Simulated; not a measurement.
With PBE+D3(BJ) in a plane-wave PAW code, WS₂ in the hexagonal phase (P-6m2; W on 1a, S on 2h) relaxes to a = 3.154 Å, c = 6.702 Å. W has 6 nearest neighbours from 2.41 Å (trigonal prismatic); S has 3 nearest neighbours from 2.41 Å (trigonal pyramidal). Its formation energy from the elements is -0.85 eV/atom, with no fitted shifts.

The Kohn–Sham gap is 1.32 eV (indirect). The valence maximum lies at A and the conduction minimum on the K–Γ line, 49 % of the way from K (6 equivalent valleys). The screened hybrid HSE06 puts the gap at 1.88 eV. Gap from PBE+D3(BJ) with spin–orbit coupling: 1.18 eV. The electron mass is 0.57, 0.62, 0.66 mₑ (principal values). The hole mass is 0.62, 1.2, 1.2 mₑ (principal values).

The bulk modulus is 39.0 GPa. The relaxed-ion elastic constants in GPa are C11 = 229, C12 = 46.3, C13 = 5.4, C33 = 45.1, C44 = -8.2. Perturbation theory gives ε∞ = 12.6 (xx = yy), 4.43 (zz). Letting the ions move raises it to ε0 = 12.7 (xx = yy), 4.43 (zz). Born charges are W -0.42, S +0.21 e. The phonon dispersion is unstable, down to 17i cm⁻¹. Without the LO–TO term the highest mode at Γ lies at 12.96 THz. Bader charges are W +1.37, S -0.68 e.

The workflow started from a Materials Project entry (that database holds measured and hypothetical structures alike); the Crystallography Open Database copy checked does not list it. It is not the phase usual at ambient conditions (space group No. 194). The cell keeps a stress of up to 0.3 GPa. The cell was relaxed with PBE+D3(BJ) under the symmetry of its start. The run is not spin-polarised. On the denser mesh and wider smearing of the elastic run this cell carries a stress of 0.3 GPa. The references are the lowest solids computed at this level, not always the standard phases. Scalar-relativistic: spin–orbit coupling is off unless named, which matters more the heavier the elements.

Potentials: the later of the program's two PAW sets.
